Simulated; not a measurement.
Ge (space group P6_3/mmc)

```yaml
crystal:
  lattice:
    - [3.99838, 0.00000, 0.00000]
    - [-1.99919, 3.46270, 0.00000]
    - [0.00000, 0.00000, 6.59296]
  atoms:
    - { symbol: Ge, position: [0.66667, 0.33333, 0.06285] }
    - { symbol: Ge, position: [0.33333, 0.66667, 0.93715] }
    - { symbol: Ge, position: [0.33333, 0.66667, 0.56285] }
    - { symbol: Ge, position: [0.66667, 0.33333, 0.43715] }
```

This relaxed cell (volume V₀) is scaled evenly in all directions, its shape held. The atoms relax within the cell's symmetry.

Calculation: PBEsol (plane waves to 420 eV, PAW, scalar-relativistic). k mesh 10×10×5 (Γ-centred), Fermi-Dirac smearing 0.05 eV. Energies are smeared free energies. Stress and pressure are positive under compression. With the shape held, the modulus is that of even scaling; a crystal free to change shape is softer. Ge was relaxed with its symmetry unable to fall. This structure of Ge comes from the Materials Project and wasn't matched to a measured cell, so whether it has been observed is unchecked; the measured ambient cells at hand have space group No. 227. The zero of ΔE is the relaxed starting cell. The last digit holds for this mesh only.

```
V (Å³/atom)  ΔE (meV/atom)
-----------  -------------
19.169               171.0
20.082                88.0
20.995                35.8
21.907                 8.2
22.820                 0.0
23.733            withheld
24.646                26.5
25.559                55.8
26.471                92.8
```

**Question.** Fit a third-order Birch-Murnaghan form (E₀, V₀, B₀, B₀′ free) to the given rows and predict ΔE at V = 23.733.

**Answer.** Least squares on the 8 given rows: ΔE = E₀ + (9V₀B₀/16)·y²·[2 + (B₀′ − 4)y], y = (V₀/V)^(2/3) − 1, with V₀ = 22.818 Å³/atom, B₀ = 67.46 GPa (160.2 GPa = 1 eV/Å³; the term in eV is multiplied by 1000), B₀′ = 4.70, E₀ = -0.07 meV/atom; root-mean-square residual 0.04 meV/atom. At 23.733 the fit gives 7.1 meV/atom; the calculation gives 7.1 meV/atom, the same to the digits shown. For the pressure the fit gives -2.4 GPa against the computed -2.4 GPa.

(Under strain, the slope of the energy per volume gives the stress and its curvature an elastic modulus.)
